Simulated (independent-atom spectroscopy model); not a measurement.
**IrO₂: microprobe k-ratios**

Material: IrO₂, density 11.66 g/cm³ (nominal value). k-ratios are calculated against notional pure-element standards by Monte Carlo with 8000 tracks; absorption is included, secondary fluorescence is not, and H to Be give no line. Absorption of lines under 1 keV comes from tables that are poor there, so their k-ratios are uncertain by tens of per cent; lines near an edge of the matrix are ill-defined too.

Input settings:

```yaml
task: "epma"
elements: ["Ir", "O"]
counts: [1, 2]
density: 11.66   # g/cm^3
beam_energy: 10.0   # keV
take_off_angle: 40   # deg
```

Beam 10 keV at normal incidence, take-off angle 40°.

```csv
line,mass share (%),k-ratio,k / mass fraction,escaping fraction,mean depth (nm)
Ir Mα,85.7,0.773,0.90,0.87,78
O Kα,14.3,0.0963,0.67,0.37,89
```

Run: 0.31 s of CPU time on 1 thread of Intel(R) Xeon(R) Processor @ 2.60GHz (shared host), peak memory 0.87 GiB. The time includes the standards where they had not yet been cached.
